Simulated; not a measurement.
According to PBEsol (plane waves, PAW), PrN in the rock salt structure (Fm-3m) relaxes to a = 4.969 Å. N has 6 nearest neighbours from 2.48 Å (octahedral); Pr has 6 nearest neighbours from 2.48 Å (octahedral).

Electronic character: metallic (no gap). The magnetic state found is ferromagnetic.

Bader charges are N -1.61, Pr +1.61 e.

The workflow started from an entry of the Crystallography Open Database (COD). Whether it is the stable phase at ambient conditions was not checked. The cell was relaxed with PBEsol under the symmetry of its start; its stability against distortions is not shown here. Spin order of the final state: ferromagnetic, the only order run, not a proven ground state. The cell computed holds one magnetic atom, so no antiferromagnetic order was within reach. Caveat: open 4f shells can settle in a state that is not the lowest. No Hubbard U is applied, and PBEsol alone tends to make 4f electrons too delocalised and too strongly bonding. This probably explains why the computed lattice constant falls well short of the measured one filed in COD, a = 5.15 Å; the metallic character and magnetic state should be read with the same caution. Scalar-relativistic: spin–orbit coupling is off unless named, which matters more the heavier the elements.

Potentials: the later of the program's two PAW sets.
